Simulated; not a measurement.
Ti$_{3}$F$_{2}$N$_{2}$:
```xyz
7
Lattice="3.0254 0.0000 0.0000 -1.5127 2.6200 0.0000 0.0000 0.0000 41.0000" Properties=species:S:1:pos:R:3 pbc="T T F"
F      0.0000     0.0000    16.9058
Ti     0.0000     1.7467    18.1727
N      1.5127     0.8733    19.2463
Ti     0.0000     0.0000    20.5000
N      0.0000     1.7467    21.7537
Ti     1.5127     0.8733    22.8273
F      0.0000     0.0000    24.0942
```
The layer is periodic in x and y and isolated along z.

Relaxed with PBE.

All from plane-wave PAW PBE, unless another level is named. Give the electronic character.

metallic.

Give the work function.

4.38 eV.

Space group P-3m1 (M3X2T2 MXene-type). The layer was typed in or built on a layer type; whether it exists free-standing was not checked. Symmetry was held in the PBE relaxation; its stability against distortions is not shown here. The run is not spin-polarised. Without spin polarisation and U, an open-shell compound can come out a false metal.

Potentials: the later of the program's two PAW sets.
